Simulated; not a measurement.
# Structures of Bi2SO2: which is lowest?

Plane-wave DFT with scalar-relativistic PAW potentials, cutoff 420 eV, Γ-centred meshes chosen by cell and gap, Gaussian smearing with energies taken to zero width. Every cell was relaxed (cell and atoms) in a run of its own, within the symmetry of its start. Functional: PBE.

Relaxed structures (starts from databases or built by putting these elements on another compound's sites):
A. I4/mmm, 5 atoms in the computed cell, a = 4.616 Å, c = 9.096 Å; sites (symmetry × multiplicity) Bi -4m2 × 4, S 4/mmm × 2, O 4mm × 4; start: built
B. Pnnm, 10 atoms in the computed cell, a = 3.982 Å, b = 12.082 Å, c = 3.886 Å; sites (symmetry × multiplicity) Bi ..m × 4, S ..2/m × 2, O ..m × 4; start: database
C. P-3m1, 5 atoms in the computed cell, a = 3.997 Å, c = 6.839 Å; sites (symmetry × multiplicity) Bi 3m. × 2, S -3m. × 1, O 3m. × 2; start: built

Problem. Rank them by energy. Could pressure change the order?

Solution.
| structure | group | E − E(lowest) (meV/atom) | V (Å³/atom) | gap on mesh (eV) |
| --- | --- | --- | --- | --- |
| B | Pnnm | 0.0 | 18.69 | 0.89 |
| C | P-3m1 | 4.9 | 18.92 | 1.68 |
| A | I4/mmm | 513 | 19.38 | 0.54 |

B is lowest, 5 meV/atom under C. The lowest is also the densest of these, so pressure wouldn't bring one of the others in at first order. Other structures may lie lower than all of these, and vibrations aren't counted.

Spin-orbit coupling is left out, which matters for the bands of heavy elements. For Tl, Pb and Bi spin-orbit coupling shifts energies too.

Run times: 3 timed runs behind this (PBE cell relaxation; inputs of 5 to 10 atoms) took 46 s to 4.2 min of wall time each, on 1 to 2 threads of Arm Neoverse V1 or Arm Neoverse V2. Launch command of the longest: `dft run input.yaml --threads 2 --pin off --max-ram 5120MiB --backend cpu --events-out ev --progress --plain --runs-dir out`. The hosts were shared with other jobs. The program was a development build.
